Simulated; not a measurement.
MoSi2-type ThCl2

Method: PBEsol, scalar-relativistic; no spin polarisation; PAW, 420 eV, 12×12×12 k-mesh, Gaussian smearing of 0.05 eV. The datasets are the program's generated set soft_2.

```xyz
3
Lattice="-1.7443 1.7443 5.7867 1.7443 -1.7443 5.7867 1.7443 1.7443 -5.7867" Properties=species:S:1:pos:R:3 pbc="T T T"
Th    0.0000    0.0000    0.0000
Cl    0.0000    0.0000    4.1921
Cl    0.0000    0.0000    7.3813
```

The start was a prototype's sites filled with these elements, not a measured cell.

Path: Γ–X–P–N–Γ–M–S | S0–Γ | X–R | G–M, with Γ = (0.000, 0.000, 0.000), X = (0.000, 0.000, 0.500), P = (0.250, 0.250, 0.250), N = (0.000, 0.500, 0.000), M = (0.500, 0.500, -0.500), S = (0.273, 0.727, -0.273), S0 = (-0.273, 0.273, 0.273), R = (-0.045, 0.045, 0.500), G = (0.500, 0.500, -0.045) in reciprocal vectors of the calculation's cell.

Question: Is it a metal or an insulator, and if it has a gap, where are the band edges on this path?

Answer: A metal: bands cross the Fermi level.

Bands as a text map, energy in eV from the Fermi level (dashes), each leg drawn with the same width:
```
  3.71 | *  *  *          * **  **          * **    ** **   **************   
  3.43 |    *   ****    *  *  * * *           **  **   * *             *     
  3.14 |   *******  ******     * *           *  **    *     ***********   *  
  2.86 |  ** **   ****   **  ****               **   ****            *  * *  
  2.57 |  *  * ****   **  ***    *         ** ** ***** **   ********* *    **
  2.29 |*****           ******* ************* *   ****  ****           * ****
  2.00 |   * ************ **** ****      *  ********* ****  **********  **** 
  1.71 |  *********************   *     *        *****      *************    
  1.43 |*** ************** ********************************************* ****
  1.14 |******          * * * ***********     *** **********          *****  
  0.86 |* *** ************************   *****      *******************  ****
  0.57 |***  *         **  ****** ****        ********** ***         **  *   
  0.29 |  * ***********  *     * **   *      **       ***   *********  *  *  
  0.00 |**-**-------------------*--**********---*--------***-----------*---**
 -0.29 |                  *              *   ***                        * *  
 -0.57 |   *                              ***                           ** **
 -0.86 |                   *                                                 
 -1.14 |                    * ***                    ***                     
 -1.43 |                     *                 ******                    *   
 -1.71 |  *                      *                      *                    
 -2.00 |                                      *                              
 -2.29 |                          *          *           *                *  
 -2.57 | *                         *        *             *                  
 -2.86 |*                           ********               *               **
 -3.14 |                                                                     
 -3.43 |                                                                     
 -3.71 |                                                                     
 -4.00 |                                                                     
        Γ      X      P      N      Γ      M      SS       ΓX      RG       M
```

A formal count (Th⁴⁺, Cl⁻) leaves 2 electrons a formula unit beyond the anions' closed shells. They go into the bands above the anion p states, which fits the metal found.

No spin–orbit coupling, a notable omission for heavy elements. The structure is layered, and this functional has no dispersion term, so the layers' spacing is poorly fixed, often too long, and so is what hangs on it. Compounds of this kind are often insulators, so the metal found may come from the functional, which lacks a U or exact exchange, or from the structure.

Run time: a run of the PBEsol single point behind this (3 atoms in its input) took 14 s (wall time) on 4 threads of Arm Neoverse V2, with a peak memory of 0.74 GiB. The command was `dft run input.yaml --threads 4 --pin off --max-ram 4096MiB --backend cpu --events-out ev --progress --plain --runs-dir out`. The host was shared with other jobs. The program was a development build.
